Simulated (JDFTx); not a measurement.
AlRh(100) slab cut from bulk AlRh (space group Pm-3m, indices of the conventional cell, lattice of the Materials Project entry mp-364, not re-optimised): 5 atoms in 5 planes, a 1x1 cell of 8.86 Å² (|a| = 2.977, |b| = 2.977 Å), 6.0 Å between the outermost planes, Al outermost, slab composition Al3Rh2, cell height 22.0 Å, 8×8×1 k mesh, Fermi smearing 0.01 Ha, no spin polarisation. Whether this polymorph is the ambient one wasn't checked.

Profiles through the double layer of this slab, charged, in linear PCM (GLSSA13), water, 0.5 M NaCl; PBE, GBRV ultrasoft potentials, plane waves to 20/100 Ha, JDFTx (a modified build). z is the height above the outermost atoms, φ the plane-averaged electrostatic potential energy of an electron (zero in the bulk liquid), ρ_b the bound charge of solvent and ions, s the cavity shape function (0 in the solid, 1 in the liquid).

```tsv
z (Å)	n (e/Å³)	s	φ (eV)	ρ_b (10⁻³ e/Å³)
0.92	0.0834	0.00	-3.243	-0.02
1.38	0.0353	0.00	-1.808	-2.27
1.84	0.0115	0.01	-0.414	-15.96
2.29	0.0036	0.27	-0.108	-3.72
2.75	0.0012	0.88	-0.087	0.99
3.21	0.0004	1.00	-0.078	0.44
3.67	0.0002	1.00	-0.070	0.15
4.13	0.0001	1.00	-0.063	0.04
4.59	0.0000	1.00	-0.056	0.00
5.04	0.0000	1.00	-0.051	-0.01
5.50	0.0000	1.00	-0.045	-0.01
5.96	0.0000	1.00	-0.041	-0.01
6.42	0.0000	1.00	-0.037	-0.01
6.88	0.0000	1.00	-0.033	-0.01
7.34	0.0000	1.00	-0.030	-0.01
7.79	0.0000	1.00	-0.027	-0.01
```

Is the electrode positively or negatively charged, and roughly by how much?

Positively: σ = 15.0 μC/cm² per face. The liquid's bound charge is of the opposite sign overall, and far from the surface φ decays with the screening length (4.3 Å).
